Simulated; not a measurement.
Data sheet: SiO2 (DFT)

SiO₂:
```xyz
12
Lattice="5.0281 0.0000 0.0000 0.0000 5.0281 0.0000 0.0000 0.0000 7.0097" Properties=species:S:1:pos:R:3 pbc="T T T"
Si     3.5293     3.5293     3.5048
Si     4.0128     1.0153     5.2573
Si     1.4988     1.4988     0.0000
Si     1.0153     4.0128     1.7524
O      4.5154     3.8235     2.2546
O      3.7186     2.0014     4.0070
O      0.5126     1.2046     5.7594
O      1.3094     3.0267     0.5022
O      2.0014     3.7186     3.0026
O      1.2046     0.5126     1.2502
O      3.0267     1.3094     6.5075
O      3.8235     4.5154     4.7551
```

Space group P4_12_12 (No. 92); conventional cell a = b = 5.0281 Å, c = 7.0097 Å, α = β = γ = 90.00°.

Method: PBEsol (plane waves, PAW). Structure relaxed to zero pressure with the same functional. Other levels are named where they apply.

**Cell and energy**

```json
{
  "volume_per_atom": "14.77 Å³",
  "density": "2.25 g/cm³",
  "Formation energy from the elements (no fitted shifts)": "-2.81 eV/atom"
}
```

**Electronic structure**

```json
{
 "band_gap": "5.57 eV (direct)",
 "valence_band_maximum": "at Γ",
 "conduction_band_minimum": "at Γ",
 "electron_effective_mass": "0.54 mₑ (isotropic)",
 "hole_effective_mass": "1.6, 1.9, 1.9 mₑ (principal values)",
 "HSE06 gap on the PBEsol cell": "7.40 eV"
}
```

**Mechanics**

```json
{
 "Bulk modulus (Birch–Murnaghan fit)": "13.2 GPa",
 "Pressure derivative B′": "3.4",
 "Elastic constants (relaxed ions, GPa)": "C11 = 52.2, C12 = 3.1, C13 = -8.1, C33 = 43.8, C44 = 70.3, C66 = 26.0",
 "mechanical_stability": "stable (all eigenvalues of C positive)",
 "hill_bulk_and_shear_moduli": "13.3 and 39.5 GPa",
 "Young's modulus": "59.6 GPa",
 "Poisson's ratio": "-0.25",
 "debye_temperature_from_the_elastic_constants": "543 K"
}
```

**Dielectric response**

```json
{
 "Electronic dielectric constant ε∞ (DFPT)": "2.28 (xx = yy), 2.27 (zz)",
 "Static dielectric constant ε0 (ions relaxed, cell fixed)": "4.15 (xx = yy), 3.94 (zz)",
 "Born charges (a third of the trace)": "Si +3.34, O -1.67 e"
}
```

**Phonons**

```json
{
 "Highest zone-centre frequency (without LO–TO term)": "35.29 THz",
 "zone_centre_stability": "no imaginary mode at Γ",
 "dynamical_stability_on_the_path": "stable (no imaginary branch)",
 "zero_point_energy": "101.6 meV/atom",
 "Vibrational entropy at 300 K": "15.2 J/(K·mol of atoms)"
}
```

Symmetry was held in the PBEsol relaxation. The references are the lowest solids computed at this level, not always the standard phases (solids in place of the gases).

Potentials: the earlier of the program's two PAW sets. The files were generated under PBE; for other functionals the program regenerates the frozen cores, and for LDA and PBEsol the local potential too.
